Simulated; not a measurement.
Li$_{4}$Ge$_{2}$B:
```xyz
7
Lattice="2.0043 1.1572 6.7035 -2.0043 1.1572 6.7035 0.0000 -2.3143 6.7035" Properties=species:S:1:pos:R:3 pbc="T T T"
Ge     0.0000     0.0000     8.5643
Ge     0.0000     0.0000     5.1009
B      0.0000     0.0000     2.8460
Li     0.0000     0.0000    16.8168
Li     0.0000     0.0000    13.8512
Li     0.0000     0.0000    19.6066
Li     0.0000     0.0000    11.0843
```

Relaxed with r²SCAN. Special points in fractions of this cell's reciprocal vectors: Γ (0.000, 0.000, 0.000); T (0.500, 0.500, 0.500); H2 (0.813, 0.187, 0.500); H0 (0.500, -0.187, 0.187); L (0.500, 0.000, 0.000); S0 (0.343, -0.343, 0.000); S2 (0.657, 0.000, 0.343); F (0.500, 0.000, 0.500).

Q: List the band energies nearest the Fermi level at these points for plane-wave PAW r²SCAN.

A: In eV from the Fermi level; about four levels below and three above (degenerate sets whole), none deeper than 8.9 eV; points with the same levels are listed once.

```csv
k,below,above
Γ,-5.95 -1.06 -1.06,0.61 0.72 0.82 0.82
T,-4.12 -2.49 -1.19 -1.19,0.83 1.46 1.46
H2,-3.36 -2.96 -2.20 -1.39,1.73 2.43 4.04
L,-3.30 -2.87 -0.82 -0.71,0.93 1.83 3.88
S0,-3.48 -2.66 -2.54 -1.27,1.64 2.93 3.61
F,-3.90 -3.08 -2.63 -2.01,0.06 1.04 2.35
```

Space group R3m. The workflow started from an entry of the Crystallography Open Database (COD, 293 K; hexagonal axes a = 4.46 Å, c = 18.32 Å), but the relaxation made a much shorter and c much longer, so the levels belong to a hypothetical structure, not to the measured phase. Whether it is the stable phase at ambient conditions was not checked. The r²SCAN relaxation kept the symmetry of its start; its stability against distortions is not shown here. Spin–orbit coupling is left out wherever it is not named.

Potentials: the later of the program's two PAW sets.
